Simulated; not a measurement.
Relaxed NbN (rock salt):

```
NbN
1.0
    0.00000     2.21059     2.21059
    2.21059     0.00000     2.21059
    2.21059     2.21059     0.00000
N Nb
1 1
Direct
  0.00000   0.00000   0.00000
  0.50000   0.50000   0.50000
```

In each cell atom 2 (Nb, nearest neighbour N at 2.211 Å; its periodic images, 3.1 Å or more away, move with it) moves by s·(0.577, 0.577, 0.577) (along Cartesian [111]), the rest being held.

These are PBE (plane waves to 420 eV, PAW, scalar-relativistic) values and carry that method's errors. k mesh 15×15×15 (Γ-centred), Fermi-Dirac smearing 0.05 eV. Energies are smeared free energies. With partly filled bands, energies and forces of such displacements shift with the k mesh and the smearing. NbN is run without spin polarisation. NbN was relaxed with its symmetry unable to fall. The PAW data are the program's earlier set. This is a high-temperature form of NbN. The zero of ΔE is the undisplaced structure. The last digit holds for this mesh only.

```json
[
 {"s (Å)": "-0.440", "ΔE (meV/cell)": "758.7"},
 {"s (Å)": "-0.352", "ΔE (meV/cell)": "withheld"},
 {"s (Å)": "-0.264", "ΔE (meV/cell)": "266.7"},
 {"s (Å)": "-0.176", "ΔE (meV/cell)": "110.0"},
 {"s (Å)": "-0.088", "ΔE (meV/cell)": "25.4"},
 {"s (Å)": "0.000", "ΔE (meV/cell)": "0.0"},
 {"s (Å)": "0.088", "ΔE (meV/cell)": "25.4"},
 {"s (Å)": "0.176", "ΔE (meV/cell)": "110.0"},
 {"s (Å)": "0.264", "ΔE (meV/cell)": "266.7"},
 {"s (Å)": "0.352", "ΔE (meV/cell)": "withheld"},
 {"s (Å)": "0.440", "ΔE (meV/cell)": "758.7"}
]
```

Fit an even polynomial form (powers 2, 4, 6) to the given rows and predict ΔE at s = -0.352.

Least squares on the 9 given rows: ΔE = (3236)·s² + (11270)·s⁴ + (-40000)·s⁶, in meV/cell with s in Å; root-mean-square residual 0.17 meV/cell. At -0.352 the fit gives 497.9 meV/cell; the calculation gives 485.5 meV/cell, so the interpolation is off by 12.4 (+2.6 %). The quadratic term alone would give 401.0 meV/cell.

(For displaced atoms, the force is minus the slope of the energy, and its curvature is a force constant, which sets phonon frequencies.)
